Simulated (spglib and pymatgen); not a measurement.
Be2B structure problem

This cell was written in a non-standard basis with a shifted origin.

```
CELL_PARAMETERS angstrom
     -2.81242    -0.03432     1.59648
     -2.90881    -0.99931     4.68179
     -0.64775     1.18662     5.43611
ATOMIC_POSITIONS crystal
  B  0.94237 0.74149 0.93910
  Be 0.69237 0.74149 0.68910
  Be 0.19237 0.74149 0.18910
```

Question: Find the space group, the conventional cell and the occupied Wyckoff positions.

Answer: Cubic, point group m-3m, Pearson symbol cF12; the primitive cell holds 3 atoms. Sites, in one of the equivalent choices of origin:

Space group Fm-3m (No. 225); a = 4.5738 Å, b = 4.5738 Å, c = 4.5738 Å, α = 90.00°, β = 90.00°, γ = 90.00°

```json
[
 {"atom": "Be", "site": "8c", "symmetry": "-43m", "x": "0.2500", "y": "0.2500", "z": "0.2500"},
 {"atom": "B", "site": "4a", "symmetry": "m-3m", "x": "0.0000", "y": "0.0000", "z": "0.0000"}
]
```

The structure is the DFT-relaxed one (GGA, GGA+U or r2SCAN) of Materials Project entry mp-1432. Analysis: spglib and pymatgen, 0.01 Å.
